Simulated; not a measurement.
HfO2 in space group Pbca (No. 61; Hf on 8c, O on 8c, O on 8c) at seven volumes, plane-wave PAW PBEsol, shape and atoms relaxed at each. One row is withheld.

| V (Å³/atom) | P (GPa) | gap on the k-mesh (eV) |
|---|---|---|
| 9.964 | 24.61 | 4.54 |
| 10.293 | 15.61 | 4.48 |
| 10.621 | 7.38 | 4.36 |
| 10.950 | 0.00 | 4.23 |
| 11.278 | ? | ? |
| 11.607 | -12.13 | 4.02 |
| 11.935 | -16.79 | 3.95 |

Q: Fit the shown pressures and predict the withheld one.

A: P = (3/2)B₀(x^(7/2) − x^(5/2))[1 + (3/4)(B′ − 4)(x − 1)] with x = (V₀/V)^(2/3). Least squares on the six rows gives V₀ = 10.954 Å³/atom, B₀ = 226 GPa, B′ = 3.09. At V = 11.278, x = 0.9808 and P = -6.30 GPa. The run itself gave -6.51 GPa.

Q: Do the same for the gap.

A: A parabola in y = ln(V/V₀) gives E_g = 4.24 + (-3.5)y + (-2)y² eV; at y = 0.0291 that is 4.14 eV. The run gave 4.12 eV.

The workflow started from a Materials Project entry (that database holds measured and hypothetical structures alike); the Crystallography Open Database files this formula in space group No. 61, but the cells were not matched. It is not the phase usual at ambient conditions (monoclinic, space group No. 14). The cell was relaxed with PBEsol under the symmetry of its start; its stability against distortions is not shown here. No spin polarisation was allowed. Scalar-relativistic: spin–orbit coupling is off unless named, which matters more the heavier the elements.

Potentials: the later of the program's two PAW sets.
